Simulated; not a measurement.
CF4 on a (100) slab of GaN (P6_3mc (No. 186)), 6 planes, outer planes GaN (top) and GaN (bottom), 1 a cell of 33.3 Å², relaxed and still whole (its atoms last):

```xyz
29
Lattice="6.3931 0.0000 0.0000 0.0000 5.2086 0.0000 0.0000 0.0000 26.4384" Properties=species:S:1:pos:R:3 pbc="T T T"
Ga    3.1966    0.0042    8.0000
Ga    0.0000    0.0042    8.0000
N     3.1966    3.2511    8.0000
N     0.0000    3.2511    8.0000
Ga    4.7948    2.6085    8.9228
Ga    1.5983    2.6085    8.9228
N     4.7948    0.6468    8.9228
N     1.5983    0.6468    8.9228
Ga    4.7948    0.0042   10.7683
Ga    1.5983    0.0042   10.7683
N     4.7948    3.2511   10.7683
N     1.5983    3.2511   10.7683
Ga   -0.0005    2.5971   11.6367
Ga    3.1967    2.5974   11.6373
N    -0.0001    0.6410   11.6664
N     3.1969    0.6413   11.6661
Ga    0.0003    0.0210   13.6207
Ga    3.1970    0.0222   13.6187
N    -0.0014    3.2742   13.5528
N     3.1955    3.2751   13.5562
Ga    1.5965    2.4451   14.1810
Ga    4.7939    2.4455   14.1822
N     1.5989    0.6381   14.4384
N     4.7951    0.6384   14.4405
F     0.9324    3.5684   16.8410
C     1.7317    4.2935   17.6493
F     1.7645    3.7093   18.8521
F     2.9626    4.3241   17.1368
F     1.2499    5.5256   17.7647
```

Level of theory: DFT PBE+D3(BJ), scalar-relativistic, plane waves, PAW. Settings: cutoff 420 eV, Γ-centred mesh 3×3×1 on the computed 29-atom cell, Gaussian smearing of 0.05 eV; no spin polarisation. The cell repeats along c with a dipole correction in the vacuum.

It binds with 0.22 eV a molecule against the clean slab and the free molecule (no zero-point or thermal terms); its shortest contact is F–Ga 2.96 Å. Take first-order desorption with no barrier to adsorption, no reaction on the face and an assumed prefactor of 10^13 s⁻¹.

Task: How long does a molecule stay at 300 K?

Result: τ = ν⁻¹·exp(E/k_BT) with k_BT = 0.0259 eV: E/k_BT = 8.5, so τ ≈ 5×10^-10 s. At about one hit a site a second (10⁻⁶ mbar) the coverage is near τ × 1 s⁻¹, so a layer needs more than atmospheric pressure.

Task: Where does its peak lie in a desorption experiment heated at 1 K/s?

Result: The peak obeys E/(k_B·T_p²) = (ν/β)·exp(−E/k_BT_p). Solving gives T_p ≈ 83 K (E/k_BT_p = 30.9). An error of 0.1 eV in E moves it by about 38 K, and larger molecules have larger prefactors, which lowers it.

Task: Is this physisorption or chemisorption?

Result: The tightest contact, F–Ga 2.96 Å, is 1.66 times the sum of covalent radii, and deformation and lateral interaction add up to -0.01 eV; about 0.01 e cross the plane between them. This is physisorption.

The clean reference is an ideal cut relaxed in this small cell. 

Wall time of the runs, where recorded: PBE+D3(BJ) cell relaxation (4 atoms), 4.7 s on 8 threads; PBE+D3(BJ) single point (3 runs, 5 to 29 atoms), 2.6 to 29 s each on 4 threads; PBE+D3(BJ) relaxation (5 runs, 5 to 29 atoms), 12 s to 13 min each on 4 threads. They ran on various Arm Neoverse and Intel Xeon processors. Launch command of the longest: `dft run input.yaml --threads 4 --pin off --max-ram 10240MiB --backend cpu --events-out ev --progress --plain --runs-dir out`. Each time covers all that its run computed. The hosts were shared, so the times are rough. The program was a development build.
